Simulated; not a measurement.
An unnamed-code run. Input:

Unnamed-code input:
```yaml
crystal:
  lattice:
    - [2.6655693164, 2.6655926352, 0.0]
    - [-2.6655693164, 2.6655926352, 0.0]
    - [-2.6645079451, 0.0, 4.776299987]
  atoms:
    - { symbol: Ti, position: [0.874960847, 0.874960847, 0.25] }
    - { symbol: Ti, position: [0.125039153, 0.125039153, 0.75] }
    - { symbol: O, position: [0.0826533369, 0.6675184756, 0.6650358159] }
    - { symbol: O, position: [0.9173466631, 0.3324815244, 0.3349641841] }
    - { symbol: O, position: [0.6675184756, 0.0826533369, 0.8349641841] }
    - { symbol: O, position: [0.3324815244, 0.9173466631, 0.1650358159] }
kpoints:
  mp_grid: { grid: [8, 8, 6] }
basis: { xc_grid: 2 }
hamiltonian:
  xc: pbesol
  pseudopotentials: { kind: paw }
scf:
  occupations: { method: gaussian, width: 0.01 }
relax:
  f_tol: 0.002
  max_steps: 60
  cell: { stress_tol: 0.03 }
output: { eigenvalues: true }
```

Output (shortened):

```
Relaxation: its limit of steps is 60 (relax.max_steps)
Pseudopotentials: kind: paw
Pseudopotential: Ti, paw, valence charge 12
Pseudopotential: O, paw, valence charge 6
Functional definition: PBEsol
Crystal: 6 atoms, lattice volume = 67.874 Å³
Basis set: ecut = 420 eV, 1315 PW (Γ), exchange–correlation on 54×54×80 points (8 copies of the dense FFT grid, shifted against one another)
Bands: 30, of which v1, the nominal top of the filled ones, is band 24 counted from 1 (23 counted from 0)
Symmetry: 4 space group operations
Space group: C2/c (ITA 15), of the structure as read, at distance tolerance 4.1e-5 Å
k-points: 114 of 384
PAW frozen core: Ti, regenerated for the run's functional, and the local potential with it
PAW frozen core: O, regenerated for the run's functional, and the local potential with it
Initial wavefunctions: pseudopotential atomic-orbital guess
Eigensolver: davidson
Functional: x = pbesol(κ = 0.804, μ = 0.12345679012345678), c = pbesol(β = 0.046)
SCF iter   1: F=—  HF=-7199.764407 eV  |F-HF|=—  |Δ(HF+E_count)|=         —  Δρ=1.61e-2  dr2=1.35e-1  ethr=1.77e-3  ⟨swp⟩=5.6  Hψ=14255  notcnv=0
all-band conjugate gradients solve this SCF's bands
preconditioner: auto → none
SCF iter   2: F=—  HF=-7199.768798 eV  |F-HF|=—  |Δ(HF+E_count)|=   4.39e-3  Δρ=1.66e-2  dr2=1.83e-1  ethr=2.81e-4  ⟨swp⟩=2.0  Hψ=6627  notcnv=0  defer=190
SCF iter   3: F=—  HF=-7199.733281 eV  |F-HF|=—  |Δ(HF+E_count)|=   3.55e-2  Δρ=2.31e-3  dr2=2.05e-3  ethr=2.81e-4  ⟨swp⟩=2.1  Hψ=5103  notcnv=0  defer=190
SCF iter   4: F=—  HF=-7199.733238 eV  |F-HF|=—  |Δ(HF+E_count)|=   4.28e-5  Δρ=6.98e-4  dr2=9.88e-5  ethr=4.27e-6  ⟨swp⟩=2.0  Hψ=5738  notcnv=0  defer=190
SCF iter   5: F=—  HF=-7199.733370 eV  |F-HF|=—  |Δ(HF+E_count)|=   1.32e-4  Δρ=1.39e-4  dr2=1.35e-5  ethr=2.06e-7  ⟨swp⟩=2.2  Hψ=4907  notcnv=0  defer=190
SCF iter   6: F=-7199.733368 eV  HF=-7199.733368 eV  |F-HF|=4.39e-8  |Δ(HF+E_count)|=   2.26e-6  Δρ=1.49e-5  dr2=5.13e-8  ethr=2.08e-10  ⟨swp⟩=7.9  Hψ=17041  notcnv=0
SCF 1 converged in 6 iterations: F = -7199.733368 eV  dr2 = 5.13e-8
relax step   1: F+E_penalty+E_count = -7199.73336802 eV  Δ(F+E_penalty+E_count) = +0.000e0 eV  max|allowed force component| = 4.044e-4 eV/Å  Δτ_max = 0.0000 Å  P = -0.007 GPa  Ω = 67.874 Å³  (6 SCF iters, dr2 threshold 1.00e-7 eV, accepted)
Crystal: 6 atoms, lattice volume = 67.874 Å³
Initial density: handed on by an earlier stage of this run
Initial wavefunctions: pseudopotential atomic-orbital guess (no wavefunctions were taken with the density)
iter 1 solved again at ethr=7.93e-9 eV; its pass at ethr=3.10e-3 eV (dr2=3.81e-6 eV) is discarded
SCF iter   1: F=—  HF=-7199.733337 eV  |F-HF|=—  |Δ(HF+E_count)|=         —  Δρ=1.51e-5  dr2=5.22e-8  ethr=7.93e-9  ⟨swp⟩=3.9  Hψ=24738  notcnv=0
preconditioner: auto → none
SCF iter   2: F=—  HF=-7199.733368 eV  |F-HF|=—  |Δ(HF+E_count)|=   3.13e-5  Δρ=7.00e-6  dr2=1.36e-8  ethr=1.09e-10  ⟨swp⟩=2.1  Hψ=6167  notcnv=0
SCF iter   3: F=—  HF=-7199.733368 eV  |F-HF|=—  |Δ(HF+E_count)|=   2.13e-8  Δρ=7.69e-6  dr2=3.65e-8  ethr=2.83e-11  ⟨swp⟩=2.0  Hψ=5928  notcnv=0  recentre
SCF iter   4: F=—  HF=-7199.733368 eV  |F-HF|=—  |Δ(HF+E_count)|=   5.21e-9  Δρ=1.14e-6  dr2=7.39e-10  ethr=2.83e-11  ⟨swp⟩=2.0  Hψ=5244  notcnv=0
SCF iter   5: F=-7199.733368 eV  HF=-7199.733368 eV  |F-HF|=1.55e-11  |Δ(HF+E_count)|=  2.58e-10  Δρ=1.96e-7  dr2=1.34e-11  ethr=1.00e-12  ⟨swp⟩=4.9  Hψ=17192  notcnv=0
SCF 2 converged in 5 iterations: F = -7199.733368 eV  dr2 = 1.34e-11
relax step   2: F+E_penalty+E_count = -7199.73336803 eV  Δ(F+E_penalty+E_count) = -9.846e-9 eV  max|allowed force component| = 4.045e-4 eV/Å  Δτ_max = 0.0000 Å  P = -0.007 GPa  Ω = 67.874 Å³  stress off target by 1.33e-2 GPa  SCF on the basis re-selected at this cell (its energy is not comparable with the rows above)  (5 SCF iters)
basis re-selected at this cell: Δ(F+E_penalty+E_count) = -9.846e-9 eV, ΔP = +0.000 GPa vs the last step
the relaxation is at rest under the 4 symmetry operations that the run kept from its start: a minimum is not shown …
SCF converged after 5 iterations
Stability not checked (too_few_readings)
Free energy (F): -7199.733368 eV
Harris-Foulkes:  -7199.733368 eV  (|F-HF|=1.55e-11)
Internal energy: -7199.733368 eV  (E = F + TS)
E sigma→0 (E₀):  -7199.733368 eV
Fermi energy:    8.294891 eV
--- Per-component energies (eV) ---
  E_band       = -455.571574
  E_kinetic    = 1245.124383
  E_local      = -3561.352812  (includes V_loc(G=0)·N_el)
  E_nonlocal   = 200.329735
  E_hartree    = 1377.702760
  E_xc         = -486.979889
  E_vxc        = -619.855166  (∫ρ·V_xc dr)
  E_paw        = -2649.020587  (= ΣΔE_a)
  E_vpaw       = -475.233120  (= ΣTr[D̂ρ^β])
  E_aug_tail   = 0.009926  (compensation charges beyond the density's cutoff)
  E_ewald      = -3325.966804
  E_core_change = 0.419920  (= ΣΔE_core)
  E_smearing   =  0.000000  (= −TS)
  E_closure    =  0.000000  (closes the sum)
  Σ components = -7199.733368   (vs F -7199.733368, Δ=0.00e0)
  [band-id]    e_kinetic+e_local+e_nonlocal+2·e_hartree+e_vxc+e_vpaw+e_augmentation_tail = -455.571534   (vs E_band -455.571574, Δ=3.98e-5)
--- Forces (eV/Å), atoms counted from 1 ---
  atom   1  Ti     0.00000000    -0.00016750     0.00000000
  atom   2  Ti     0.00000000     0.00016750     0.00000000
  atom   3  O     -0.00027336    -0.00040448    -0.00028693
  atom   4  O      0.00027336     0.00040448     0.00028693
  atom   5  O      0.00027336    -0.00040448     0.00028693
  atom   6  O     -0.00027336     0.00040448    -0.00028693
  max |Σ_I F_I| component: 1.08e-19 eV/Å
--- Stress (GPa, compression-positive) ---
       -0.005564       0.000000      -0.006721
        0.000000      -0.006630       0.000000
       -0.006721       0.000000      -0.007402
  P = ⅓ Tr σ = -0.0065 GPa (-0.065 kbar)
  The stress holds the Pulay correction. Without it, at fixed plane waves, as pw.x and ABINIT print it: P = -0.7365 GPa
  The stress includes an estimate of the error left by incomplete SCF convergence (largest component  0.0000 GPa; it does not cover the PAW one-centre terms).
--- Band table (eV; the first three rows and the last of 114) ---
  k-point 0: bands = ["-48.7842", "-48.7212", "-25.3913", "-25.1445", "-25.1445", "-25.0707", "-25.0707", "-24.9772", "-10.3482", "-9.2975", "-9.1550", "-8.8050", "3.2524", "3.3870", "3.3870", "3.7614", "5.1543", "5.1544", "5.2308", "6.4777", "6.4873", "6.4874", "6.7871", "6.7872", "9.3694", "10.1206", "11.3212", "11.3213", "11.3407", "11.3407"]
  k-point 1: bands = ["-48.7800", "-48.7254", "-25.3645", "-25.1519", "-25.1519", "-25.0632", "-25.0632", "-25.0060", "-10.2667", "-9.3000", "-9.2043", "-8.8473", "3.3387", "3.4081", "3.4081", "3.6347", "5.1576", "5.1577", "5.4575", "6.3003", "6.3041", "6.3041", "6.9399", "6.9399", "9.4165", "10.0667", "11.1913", "11.1913", "11.4724", "11.4724"]
  k-point 2: bands = ["-48.7685", "-48.7370", "-25.2906", "-25.1638", "-25.1638", "-25.0837", "-25.0511", "-25.0511", "-10.0454", "-9.4613", "-9.1829", "-8.9542", "3.4514", "3.4514", "3.4852", "3.5069", "5.1652", "5.1653", "5.7755", "6.0077", "6.0820", "6.0820", "7.0958", "7.0958", "9.5473", "9.9223", "11.1047", "11.1047", "11.5645", "11.5645"]
  k-point 113: bands = ["-48.7482", "-48.7482", "-25.3505", "-25.3505", "-25.1963", "-25.1963", "-25.0179", "-25.0179", "-8.9276", "-8.9276", "-8.5793", "-8.5793", "2.7495", "2.7495", "3.0038", "3.0038", "3.4134", "3.4134", "4.5795", "4.5795", "5.1655", "5.1655", "7.2105", "7.2105", "10.6154", "10.6154", "11.1110", "11.1110", "12.2312", "12.2312"]
  band table: 30 of 30 bands, residual norms ≤ 1.0e-3 eV
--- Relaxed structure (1 steps of the walk, 1 accepted, 1 SCFs on fresh bases) ---
  F+E_penalty+E_count = -7199.73336803 eV   max|allowed force component| = 4.045e-4 eV/Å   (the final SCF, on the basis selected at the relaxed cell)
to start a new deck from the relaxed geometry:
  cell:  # Å, volume = 67.8743 Å³
    - [2.6655693164, 2.6655926352, 0.0]
    - [-2.6655693164, 2.6655926352, 0.0]
    - [-2.6645079451, 0.0, 4.776299987]
  atoms:
    - { symbol: Ti, position: [0.874960847, 0.874960847, 0.24999999999999997] }
    - { symbol: Ti, position: [0.12503915300000004, 0.1250391529999999, 0.7499999999999999] }
    - { symbol: O, position: [0.08265333690000004, 0.6675184756000001, 0.6650358158999999] }
    - { symbol: O, position: [0.9173466631, 0.33248152439999995, 0.33496418409999995] }
    - { symbol: O, position: [0.6675184756000001, 0.08265333690000004, 0.8349641841] }
    - { symbol: O, position: [0.3324815243999999, 0.9173466631, 0.16503581589999997] }
```

Cost: about 30 core-seconds (a rough figure) on shared cores.

Space group I4_1/amd (anatase). Symmetry was held in the PBEsol relaxation. The run is not spin-polarised. Point labels and valley counts follow the cell and symmetry of the run, lower than the named group.

Potentials: the later of the program's two PAW sets.

The unnamed code is a plane-wave DFT program.
